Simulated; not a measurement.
# At (hcp)

Level of theory: DFT, r²SCAN, scalar-relativistic, no spin polarisation; plane waves to 600 eV with PAW datasets, 14×14×6 k-mesh, Gaussian smearing of 0.05 eV; PAW files: the program's generated set soft_2.

```xyz
2
Lattice="3.5184 0.0000 0.0000 -1.7592 3.0470 0.0000 0.0000 0.0000 8.4632" Properties=species:S:1:pos:R:3 pbc="T T T"
At    0.0000    2.0313    6.3474
At    1.7592    1.0157    2.1158
```

The run above is the reference. The same cell was run again with other input settings; several of them aren't fit for production, so the rows show the settings' effect and aren't properties of the material.

| keys changed | outcome | ΔE (meV/atom) | P (GPa) | gap on the mesh (eV) | cell moment (μB) | largest force component (eV/Å) | SCF iterations | rough core-seconds | new warnings |
| --- | --- | --- | --- | --- | --- | --- | --- | --- | --- |
| none (reference) | converged | 0.0 | 0.0 | metal | – | 0.000 | – | – | – |
| scf.occupations.width: 0.05 → null; scf.occupations.method: "gaussian" → "tetrahedron_uncorrected"; hamiltonian.pseudopotentials: {"kind": "nc", "accuracy": "standard"}; basis.ecutwfc: 600 → "36.7 Ry" | converged | – | 0.0 | metal | – | 0.000 | 8 | 50 | band table not solved further; pbe made norm conserving files |
| basis.ecutwfc: 600 → "36.7 Ry"; scf.algorithm: "direct_min" | converged | 43.0 | 0.0 | metal | – | 0.000 | 6 | 200 | – |
| hamiltonian.dispersion: "d3bjatm"; basis.ecutwfc: 600 → "58.8 Ry" | converged | – | -0.5 | metal | – | 0.000 | 7 | 100 | – |
| basis.ecutwfc: 600 → "700 eV"; hamiltonian.pseudopotentials: {"kind": "nc", "accuracy": "standard"} | converged | – | -0.2 | metal | – | 0.000 | 6 | 70 | pbe made norm conserving files |
| scf.mixing.preconditioner: "none" | converged | 0.0 | 0.0 | metal | – | 0.000 | 6 | 80 | – |

ΔE is the energy with the smearing extrapolated to zero. It is left out where the change alters the Hamiltonian or the spin treatment. The varied runs start from atomic densities (corrected by the program's trained start where that serves), with the default search for lower states unless a row changes it.

What happens with these changes: basis.ecutwfc: 600 → "25.7 Ry"; scf.mixing.preconditioner: "kerker"?

outcome converged, ΔE (meV/atom) 5526.5, P (GPa) -0.3, gap on the mesh (eV) metal, largest force component (eV/Å) 0.000, SCF iterations 8, rough core-seconds 30.

What happens with these changes: basis.xc_grid: 1; scf.occupations.width: 0.05 → null; scf.occupations.method: "gaussian" → "tetrahedron_uncorrected"?

outcome converged, ΔE (meV/atom) 34.8, P (GPa) 0.2, gap on the mesh (eV) metal, largest force component (eV/Å) 0.000, SCF iterations 7, rough core-seconds 80, new warnings band table not solved further.

Changing scf.mixing.preconditioner only steers the path to self-consistency, so the energy stays within 0.5 meV/atom.

Other pseudopotential files need their own cutoff; where it is too low, pressure and moments show the cutoff and not the files.

The pair part of a dispersion correction pulls inward (a three-body part mostly pushes out), and in metals and ionic crystals with large ions it often overbinds.

1 further run (cut off, refused for memory, with changed atoms or starts, or in doubt) is left out.

Of the reference: Scalar-relativistic only: spin–orbit splittings of the heavy atoms' levels are missing. The cutoff lies a little under the one recommended for one of the datasets.

Hardware used for the timed runs behind this: 2 threads of Arm Neoverse N1. The hosts were shared with other jobs. The program was a development build.
